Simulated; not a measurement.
Geometry optimisation: input, command and trajectory.

```yaml
crystal:
  lattice:
    - [2.8869492364, 0.0, 0.0]
    - [-1.4434746182, 2.5001713781, 0.0]
    - [0.0, 0.0, 4.4469898814]
  atoms:
    - { symbol: Sr, position: [0.0, 0.0, 0.0] }
    - { symbol: C, position: [0.3333333333, 0.6666666667, 0.4742315884] }
    - { symbol: C, position: [0.6666666667, 0.3333333333, 0.5257684116] }
basis:
  ecutwfc: 500
kpoints:
  mp_grid: { grid: [18, 18, 10] }
hamiltonian:
  xc: r2scan
scf:
  occupations: { method: gaussian, width: 0.1 }
output:
  forces: true
  stress: true
  eigenvalues: true
relax:
  adjacent_minimum: "off"
  f_tol: 0.01
  max_steps: 60
  cell: { stress_tol: 0.1 }
```

```bash
dft run input.yaml --threads 1 --pin off --max-ram 1331MiB --backend cpu --events-out ev --progress --plain --runs-dir out
```

All numbers below come from DFT r2SCAN, scalar-relativistic, plane waves, PAW.

Of 8 frames 7 are shown, positions in Å and forces in eV/Å; the SCF threshold varies from step to step. Steps run on the plane waves of an earlier cell, with a Pulay correction in the pressure. The basis is chosen afresh for the last frame, the zero of the energies, and at times for earlier ones too; energy and pressure step there, also at an unchanged geometry. The mark taken_back stands on steps that the optimiser undid.

```xyz
3
Lattice="2.8869 0.0000 0.0000 -1.4435 2.5002 0.0000 0.0000 0.0000 4.4470" Properties=species:S:1:pos:R:3:forces:R:3 pbc="T T T" step=1 free_energy_over_end_meV_per_atom=7.69 pressure_GPa=-1.26
Sr    0.0000    0.0000    0.0000    0.0000    0.0000    0.0000
C     0.0000    1.6668    2.1089    0.0000    0.0000    0.2524
C     1.4435    0.8334    2.3381    0.0000    0.0000   -0.2524
3
Lattice="2.8834 0.0000 0.0000 -1.4417 2.4971 0.0000 0.0000 0.0000 4.4524" Properties=species:S:1:pos:R:3:forces:R:3 pbc="T T T" step=2 free_energy_over_end_meV_per_atom=5.07 pressure_GPa=-1.66
Sr    0.0000    0.0000    0.0000    0.0000    0.0000    0.0000
C     0.0000    1.6648    2.1276    0.0000    0.0000    0.1759
C     1.4417    0.8324    2.3248    0.0000    0.0000   -0.1759
3
Lattice="2.8247 0.0000 0.0000 -1.4124 2.4463 0.0000 0.0000 0.0000 4.4222" Properties=species:S:1:pos:R:3:forces:R:3 pbc="T T T" step=3 free_energy_over_end_meV_per_atom=6.59 pressure_GPa=6.15 taken_back
Sr    0.0000    0.0000    0.0000    0.0000    0.0000    0.0000
C     0.0000    1.6309    2.1746    0.0000    0.0000    0.0493
C     1.4124    0.8154    2.2477    0.0000    0.0000   -0.0493
3
Lattice="2.8671 0.0000 0.0000 -1.4335 2.4830 0.0000 0.0000 0.0000 4.4458" Properties=species:S:1:pos:R:3:forces:R:3 pbc="T T T" step=4 free_energy_over_end_meV_per_atom=0.84 pressure_GPa=-0.41
Sr    0.0000    0.0000    0.0000    0.0000    0.0000    0.0000
C     0.0000    1.6553    2.1640    0.0000    0.0000    0.0659
C     1.4335    0.8277    2.2818    0.0000    0.0000   -0.0659
3
Lattice="2.8631 0.0000 0.0000 -1.4315 2.4795 0.0000 0.0000 0.0000 4.4366" Properties=species:S:1:pos:R:3:forces:R:3 pbc="T T T" step=5 free_energy_over_end_meV_per_atom=-0.02 pressure_GPa=0.00
Sr    0.0000    0.0000    0.0000    0.0000    0.0000    0.0000
C     0.0000    1.6530    2.2095    0.0000    0.0000    0.0007
C     1.4315    0.8265    2.2271    0.0000    0.0000   -0.0007
3
Lattice="2.8607 0.0000 0.0000 -1.4303 2.4774 0.0000 0.0000 0.0000 4.4480" Properties=species:S:1:pos:R:3:forces:R:3 pbc="T T T" step=6 free_energy_over_end_meV_per_atom=-0.01 pressure_GPa=-0.12 taken_back
Sr    0.0000    0.0000    0.0000    0.0000    0.0000    0.0000
C     0.0000    1.6516    2.2158    0.0000    0.0000    0.0005
C     1.4303    0.8258    2.2322    0.0000    0.0000   -0.0005
3
Lattice="2.8615 0.0000 0.0000 -1.4307 2.4781 0.0000 0.0000 0.0000 4.4414" Properties=species:S:1:pos:R:3:forces:R:3 pbc="T T T" step=8 free_energy_over_end_meV_per_atom=0.00 pressure_GPa=0.02
Sr    0.0000    0.0000    0.0000    0.0000    0.0000    0.0000
C     0.0000    1.6521    2.2124    0.0000    0.0000    0.0007
C     1.4307    0.8260    2.2290    0.0000    0.0000   -0.0007
```

The r2SCAN cell relaxation behind this (3 atoms in its input) needed 3 min on one thread (processor not recorded). The program was a development build.
